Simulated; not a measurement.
# O: computed property card

O:
```xyz
1
Lattice="-1.2495 1.2495 1.2495 1.2495 -1.2495 1.2495 1.2495 1.2495 -1.2495" Properties=species:S:1:pos:R:3 pbc="T T T"
O      0.0000     0.0000     0.0000
```
Starting moments (μB, in the order of the atoms O): 0.2.

Space group Im-3m (No. 229), bcc (W type); conventional cell a = 2.499 Å, b = 2.499 Å, c = 2.499 Å, α = 90.00°, β = 90.00°, γ = 90.00°.

Method: PBE (plane waves, PAW). Geometry: relaxed at this level of theory. Other levels are named where they apply.

Cell and energy:

```json
{
  "volume_per_atom": "7.80 Å³",
  "density": "3.40 g/cm³"
}
```

Electronic structure:

```json
{
 "electronic_character": "metallic (no gap)",
 "Density of states at the Fermi level": "0.94 states/eV per atom (mean over ±0.08 eV)"
}
```

Magnetism:

```json
{
  "magnetic_order": "ferromagnetic",
  "net_moment": "0.16 μB per atom"
}
```

Mechanics:

```json
{
 "Bulk modulus (Birch–Murnaghan fit)": "145 GPa",
 "Pressure derivative B′": "4.7"
}
```

A made-up cell: these elements were put on the sites of a structure type; neither database checked (COD, Materials Project) lists it. It is not the usual solid phase (space group No. 12). Symmetry was held in the PBE relaxation; its stability against distortions is not shown here. Magnetic state: ferromagnetic, the only order run, not a proven ground state. The small moment is fragile and not shown to be converged: it is the value on a 23×23×23 k-mesh, while a ferromagnetic start on an 18×18×18 mesh at nearly the same volume (7.77 Å³ per atom) lost its moment. Over the volumes of the bulk-modulus fit it runs from zero (0.91 of the relaxed volume) to 0.24 μB (1.09). The substance is a gas or liquid at ambient conditions. No Hubbard U is applied.

Potentials: the later of the program's two PAW sets.
